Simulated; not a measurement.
## Sm₂PbW: competing structures

Computed with DFT PBE, scalar-relativistic, plane waves, PAW, and for the lanthanide a 4f-in-core norm-conserving potential. All cells share a 690 eV cutoff and Γ-centred k meshes spaced at most about 0.3 Å⁻¹ (about 0.25 or finer for metals, 2π included). No spin polarisation.

The zero of energy is the elements' standard structures at the same level; no fitted shifts are applied.

These are static total energies at zero pressure. Larger cells and other orderings weren't all tried, so the list isn't exhaustive. For metals, differences of a few meV/atom aren't resolved. These runs have no spin–orbit coupling, which can matter for Pb and W.

Invented guesses were relaxed alike, and ends that match in structure were merged. ΔE counts from the first row. Coordination counts all near atoms (those within 1.25 times the shortest distance at each site; a plus sign parts nearer from farther groups). The ends were matched against large subsets of the Crystallography Open Database and the Materials Project, so a missing match doesn't prove that a structure is unreported.

```
#           reached from  type and space group  atoms  Å³/atom          coordination  ΔE (meV/atom)  gap on mesh (eV)  in databases
1  Tb2ZnCu type (P4/mmm)      P4/mmm (No. 123)      4     26.7  Sm 4+9, Pb 12, W 8+4              0              0.00      no match
2  GaCuPt2 type (P4/mmm)      P4/mmm (No. 123)      4     25.4    Sm 12, Pb 12, W 12             92              0.00      no match
3            random cell      P6/mmm (No. 191)      4     33.4     Sm 6, Pb 2, W 2+6            441              0.00      no match
4            random cell      P4/mmm (No. 123)      4     26.7      Sm 8, Pb 10, W 6            443              0.00      no match
```

The lowest: Space group P4/mmm (No. 123), tetragonal, a = 3.409 Å, c = 9.198 Å. Sm has 4 W at 3.08 Å, 4 Sm at 3.41 Å, 4 Pb at 3.61 Å and 1 Sm at 3.82 Å; Pb has 4 Pb at 3.41 Å and 8 Sm at 3.61 Å; W is surrounded by 8 Sm at 3.08 Å and 4 W at 3.41 Å. Its energy over the elements is +0.23 eV/atom. A positive value: parting into the elements would lower its energy. An observed structure of this formula, if there is one, may be missing.

```cif
data_structure
_symmetry_space_group_name_H-M 'P 1'
_symmetry_Int_Tables_number 1
_cell_length_a 3.4090
_cell_length_b 3.4090
_cell_length_c 9.1976
_cell_angle_alpha 90.000
_cell_angle_beta 90.000
_cell_angle_gamma 90.000
_cell_volume 106.89
loop_
_atom_site_label
_atom_site_type_symbol
_atom_site_fract_x
_atom_site_fract_y
_atom_site_fract_z
_atom_site_occupancy
Sm1 Sm 0.50000 0.50000 0.29218 1
Sm2 Sm 0.50000 0.50000 0.70782 1
Pb1 Pb 0.00000 0.00000 0.00000 1
W1 W 0.00000 0.00000 0.50000 1
```

The second: Space group P4/mmm (No. 123), tetragonal, a = 4.971 Å, c = 4.117 Å. Around Sm lie 4 Pb at 3.23 Å, 4 W at 3.23 Å, 4 Sm at 3.51 Å and 2 Sm at 4.12 Å; Pb has 8 Sm at 3.23 Å, 4 W at 3.51 Å and 2 Pb at 4.12 Å; W has 8 Sm at 3.23 Å, 4 Pb at 3.51 Å and 2 W at 4.12 Å. Counting all near atoms, the first has Sm 4+9, Pb 12, W 8+4 and the second has Sm 12, Pb 12, W 12. Cells relaxed within their symmetry can be saddle points.

Space group P4/mmm (No. 123). a = 4.971 Å, b = 4.971 Å, c = 4.117 Å, α = 90.00°, β = 90.00°, γ = 90.00°
| atom | site | symmetry | x | y | z |
| --- | --- | --- | --- | --- | --- |
| Sm | 2e | mmm. | 0.5000 | 0.0000 | 0.5000 |
| Pb | 1c | 4/mmm | 0.5000 | 0.5000 | 0.0000 |
| W | 1a | 4/mmm | 0.0000 | 0.0000 | 0.0000 |

Some types were kept out of the candidates beforehand, so the set may lack a known form.

The lanthanide is trivalent by construction, without f bands, f moments or other valences. The reference runs of the other elements, and any phases without the lanthanide, used 420 eV, which shifts energies against them by under 10 meV/atom. The lanthanide's reference is the lowest of its hcp, dhcp and fcc cells.
